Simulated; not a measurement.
# Relaxation: CuF

The command:

```bash
dft run input.yaml --threads 2 --pin off --max-ram 3584MiB --backend cpu --events-out ev --progress --plain --runs-dir out
```

Input:

```yaml
crystal:
  lattice:
    - [1.63066966, 2.82439966, 0.0]
    - [-1.63066966, 2.82439966, 0.0]
    - [0.0, 0.0, 5.22292067]
  atoms:
    - { symbol: Cu, position: [0.33333, 0.33334, 0.0], spin: 1, spin_axis: [0.0, 0.0, 1.0] }
    - { symbol: Cu, position: [0.66666, 0.66667, 0.5], spin: 1, spin_axis: [0.0, 0.0, 1.0] }
    - { symbol: F, position: [0.33333, 0.33334, 0.3821] }
    - { symbol: F, position: [0.66666, 0.66667, 0.8821] }
  symmetry: { tolerance: 0.0003 }
kpoints:
  mp_grid: { grid: [7, 7, 4], shift: [0, 0, 0] }
magnetization:
  noncollinear: true
  spin_orbit: true
scf:
  occupations: { method: fermi_dirac, width: 0.0554 }
  lower_state_search: "off"
hamiltonian:
  pseudopotentials: { kind: paw_fr }
  xc: pbesol
basis:
  ecutwfc: 420
  fft_grid_basis: typed
relax:
  max_steps: 60
  cell: { p_target: 0.0 }
output:
  forces: true
  stress: true
  eigenvalues: true
  bader: true
  populations: true
  elf: true
  write_potential: true
  volumetric_format: npy
  dos:
    e_range: [-12, 8]
    de: 0.05
    projected: { site_lists: { Cu: [Cu], F: [F] } }
    method: { smearing: { sigma: 0.1, scheme: gaussian } }
  write_density: true
checkpoint:
  read: saved_state
```

Origin of the cell: a known structure type with other elements, at an estimated volume, so it need not be a known compound.

The saved state is a converged single point of the same cell.

Steps («new basis» is an SCF on plane waves selected anew at the same cell):

| step | ΔF (meV/atom) | max force component (eV/Å) | P (GPa) | volume (Å³) | SCF iterations | step was |
| --- | --- | --- | --- | --- | --- | --- |
| 1 | 0.0 | 0.042 | 11.93 | 48.11 | 14 | accepted |
| 2 | -28.8 | 0.003 | 6.39 | 50.28 | 11 | accepted |
| 3 | -41.3 | 0.033 | 0.65 | 53.06 | 12 | accepted |
| 4 | -41.3 | 0.044 | -0.04 | 53.42 | 10 | accepted |
| 5 | -41.7 | 0.087 | -0.62 | 53.68 | 9 | accepted |
| 6 | -44.0 | 0.153 | -0.80 | 53.60 | 9 | accepted |
| 7 | -58.0 | 0.331 | -2.48 | 53.43 | 11 | accepted |
| 8 | -66.3 | 0.355 | -2.88 | 53.02 | 10 | accepted |
| 9 | -75.3 | 0.352 | -3.21 | 52.47 | 10 | accepted |
| 10 | -84.5 | 0.333 | -3.24 | 51.78 | 10 | accepted |
| 11 | -93.0 | 0.304 | -3.27 | 51.08 | 10 | accepted |
| 12 | -122.2 | 0.305 | 1.11 | 46.92 | 10 | accepted |
| 13 | -128.6 | 0.223 | -2.96 | 45.01 | 10 | accepted |
| 14 | -127.0 | 0.523 | 1.54 | 44.45 | 9 | rejected |
| 15 | -133.2 | 0.024 | -0.53 | 44.66 | 10 | accepted |
| 16 | -133.2 | 0.000 | -0.05 | 44.96 | 8 | accepted |
| 17 | -133.3 | 0.000 | 0.01 | 44.90 | 7 | accepted |
| 18 | -183.5 | 0.094 | 5.30 | 44.90 | 9 | new basis |
| 19 | -206.8 | 0.030 | 2.75 | 44.43 | 9 | accepted |
| 20 | -212.9 | 0.059 | 0.40 | 44.08 | 9 | accepted |
| 21 | -212.7 | 0.009 | -0.18 | 44.56 | 8 | accepted |
| 22 | -212.8 | 0.000 | 0.01 | 44.47 | 7 | accepted |
| 23 | -213.6 | 0.004 | 0.12 | 44.47 | 9 | new basis |
| 24 | -213.8 | 0.000 | 0.03 | 44.36 | 8 | accepted |
| 25 | -213.8 | 0.000 | 0.00 | 44.37 | 6 | accepted |
| 26 | -213.7 | 0.000 | -0.02 | 44.37 | 6 | new basis |

Before:

Space group P6_3mc (No. 186); the run's cell has a = 3.261 Å, b = 3.261 Å, c = 5.223 Å, α = 90.00°, β = 90.00°, γ = 60.00°. Shortest distances: Cu–F 1.98 Å, Cu–Cu 3.22 Å, F–F 3.22 Å.

The relaxed structure.

Space group P6_3mc (No. 186); the run's cell has a = 2.754 Å, b = 2.754 Å, c = 6.754 Å, α = 90.00°, β = 90.00°, γ = 60.00°. Shortest distances: Cu–F 1.90 Å, Cu–Cu 2.75 Å, F–F 2.75 Å.

```xyz
4
Lattice="1.3771 2.3853 0.0000 -1.3771 2.3853 0.0000 0.0000 0.0000 6.7539" Properties=species:S:1:pos:R:3 pbc="T T T"
Cu    0.0000    1.5902    0.3410
Cu    0.0000    3.1803    3.7179
F     0.0000    1.5902    2.2397
F     0.0000    3.1803    5.6167
```

```
Free energy lowered by  : 213.7 meV/atom
Volume change           : -7.77 %
Final pressure          : -0.02 GPa
Relaxation steps listed : 26
```

Caveats: a starting moment was lost; no moments, though an odd count or open d shells may carry them; the k mesh is coarse if the cell is a metal; the relaxation held the start's symmetry, so the end may be a saddle point.

Time: 8.3 min on 2 threads of Arm Neoverse V2 (shared host), peak memory 0.57 GiB, from a saved density.
